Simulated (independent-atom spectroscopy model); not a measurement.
Calculated thin-foil intensities (RBEB ionisation, xraylib yields and rates) for an ideal detector. Only a fixed set of main lines is modelled (Kα, Kβ; from Sc Lℓ, Lη, Lα, Lβ1-4,6,15, Lγ1-3; from Gd Mα and Mβ, which are rough), and Siegbahn partners within 80 eV are merged at their weighted mean. Lines under 0.5 % are left out. Conditions: 60 keV beam, spectrum up to 10 keV.

Question: Every element of the compound shows at least one peak. Which elements are present, and in what ratio?

| energy (keV) | relative intensity |
| --- | --- |
| 2.767 | 1.4 |
| 3.133 | 38.2 |
| 3.317 | 14.7 |
| 3.335 | 3.8 |
| 3.389 | 3.7 |
| 3.528 | 3.9 |
| 3.606 | 1.3 |
| 3.718 | 1.5 |
| 3.768 | 100.0 |
| 3.795 | 1.3 |
| 3.951 | 0.68 |
| 4.029 | 44.6 |
| 4.101 | 18.2 |
| 4.121 | 1.3 |
| 4.173 | 0.79 |
| 4.285 | 32.7 |
| 4.302 | 13.3 |
| 4.572 | 6.1 |
| 4.620 | 14.4 |
| 4.649 | 32.4 |
| 4.690 | 5.7 |
| 4.829 | 3.8 |
| 4.935 | 5.0 |
| 5.042 | 14.2 |
| 5.062 | 2.1 |
| 5.143 | 3.3 |
| 5.281 | 2.2 |
| 5.384 | 5.3 |
| 5.549 | 1.3 |
| 5.792 | 2.4 |
| 6.069 | 1.3 |

In this model the signal per atom, relative to the largest, is 1.00 for the peak at 3.133, 0.872 for the peak at 3.768, 0.855 for the peak at 4.285, 0.847 for the peak at 4.649.

Answer: CsLaCdTe₃. Assignments: 2.767 Cd Lℓ, 3.133 Cd Lα1,2, 3.317 Cd Lβ1, 3.335 Te Lℓ, 3.389 Cd Lβ3,4, 3.528 Cd Lβ2,15, 3.606 Te Lη, 3.718 Cd Lγ1, 3.768 Te Lα1,2, 3.795 Cs Lℓ, 3.951 Cd Lγ2,3, 4.029 Te Lβ1, 4.101 Te Lβ3,4, 4.121 La Lℓ, 4.173 Te Lβ6, 4.285 Cs Lα1,2, 4.302 Te Lβ2,15, 4.572 Te Lγ1, 4.620 Cs Lβ1, 4.649 La Lα1,2, 4.690 Cs Lβ3,4, 4.829 Te Lγ2,3, 4.935 Cs Lβ2,15, 5.042 La Lβ1, 5.062 La Lβ4, 5.143 La Lβ3, 5.281 Cs Lγ1, 5.384 La Lβ2,15, 5.549 Cs Lγ2,3, 5.792 La Lγ1, 6.069 La Lγ2,3. Intensity over signal per atom gives Cd 38.2/1.00 ≈ 38, Te 100.0/0.872 ≈ 110, Cs 32.7/0.855 ≈ 38, La 32.4/0.847 ≈ 38, in the ratio 1 : 3 : 1 : 1.
